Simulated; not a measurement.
BeTe (zinc blende, F-43m), DFT-LDA with PAW potentials. The conduction-band minimum lies at X, with 3 equivalent valleys. Second derivatives d²E/dk² of the lowest band at one valley (eV·Å²), along Cartesian directions:

```
direction  d²E/dk²
---------  -------
[100]        5.737
[010]        31.04
[001]        31.04
[110]        18.39
[101]        18.39
[011]        30.96
```

**Question.** Find the principal effective masses, the density-of-states mass and the conductivity mass.

**Answer.** Off-diagonal terms follow from H_xy = H[110] − (H_xx + H_yy)/2, and m*/mₑ = 7.620 eV·Å² over each eigenvalue: 0.24, 0.25, 1.3. One valley's DOS mass (m₁m₂m₃)^(1/3) = 0.43, conductivity mass 3/(Σ 1/mᵢ) = 0.34 mₑ.

**Question.** What effective density of states Nc follows at 300 K for parabolic valleys?

**Answer.** Nc = 2.509e19 × 3 × (0.43)^(3/2) ≈ 2.1e19 cm⁻³.

The cell was relaxed with LDA under the symmetry of its start. Spin–orbit coupling is left out wherever it is not named.

Potentials: the earlier of the program's two PAW sets. The files were generated under PBE; for other functionals the program regenerates the frozen cores, and for LDA and PBEsol the local potential too.

Edges and masses are those of Kohn–Sham bands, whose gap is no quasiparticle gap.
